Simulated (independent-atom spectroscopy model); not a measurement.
# Angle-resolved photoemission from 2.4 nm B₄C on SiO₂

Simulated: angle-resolved photoelectron peak ratio of a uniform film on a substrate, with effective attenuation lengths from TPP-2M inelastic mean free paths (nominal band gaps) corrected for elastic scattering by the single-scattering albedo, Dirac-Hartree-Slater cross sections, magic-angle geometry in the dipole approximation. Angles are from the surface normal. Film B₄C (2.26 g/cm³) on SiO₂ (2.2 g/cm³), photon energy 9251.7 eV, peaks B 1s (film) and Si 1s (substrate).

Attenuation lengths: 15.5 nm for the film peak in the film, 13.0 nm for the substrate peak in the film and 15.2 nm in the substrate.

The ratio is R = R∞·[1 − exp(−d/(L_f cos θ))]/exp(−d/(L_s cos θ)), with L_f and L_s the first two lengths and R∞ = 0.05537 the ratio of the bulk signals, which holds the third.

```
emission angle (°)  film/substrate ratio
                 0               0.00958
                10               0.00974
                20                0.0103
                30                0.0112
                40                0.0129
                45                0.0142
                50                0.0158
                55                0.0181
```
